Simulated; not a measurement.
CdNi₃N:
```
CELL_PARAMETERS angstrom
      3.85653     0.00000     0.00000
      0.00000     3.85653     0.00000
      0.00000     0.00000     3.85653
ATOMIC_POSITIONS crystal
  Cd 0.00000 0.00000 0.00000
  Ni 0.50000 0.50000 0.00000
  Ni 0.00000 0.50000 0.50000
  Ni 0.50000 0.00000 0.50000
  N  0.50000 0.50000 0.50000
```

Relaxed with PBE. Special points in fractions of this cell's reciprocal vectors: Γ (0.000, 0.000, 0.000); X (0.000, 0.500, 0.000); M (0.500, 0.500, 0.000); R (0.500, 0.500, 0.500).

Problem. List the band energies nearest the Fermi level at these points for PBE in a plane-wave PAW code.

Solution. In eV from the Fermi level; about four levels below and three above (degenerate sets whole), none deeper than 8.9 eV; points with the same levels are listed once.

```
k                          below                above
-  -----------------------------  -------------------
Γ        -0.61 -0.61 -0.61 -0.38  1.27 3.84 3.84 3.84
X        -0.91 -0.61 -0.51 -0.51  1.50 2.30 5.19 5.19
M        -0.96 -0.19 -0.14 -0.14       0.10 3.88 3.88
R  -0.85 -0.85 -0.57 -0.57 -0.57       1.00 1.00 1.00
```

Space group Pm-3m (anti-perovskite). The workflow started from a Materials Project entry (that database holds measured and hypothetical structures alike); the Crystallography Open Database files this formula in space group No. 221, but the cells were not matched. Its standing as an ambient phase is unchecked. The cell was relaxed with PBE under the symmetry of its start; whether a distortion lowers the energy is not shown. No spin polarisation was allowed. With an odd number of electrons in the cell and no spin polarisation, the count alone makes it a metal. Spin–orbit coupling is left out wherever it is not named.

Potentials: the earlier of the program's two PAW sets.
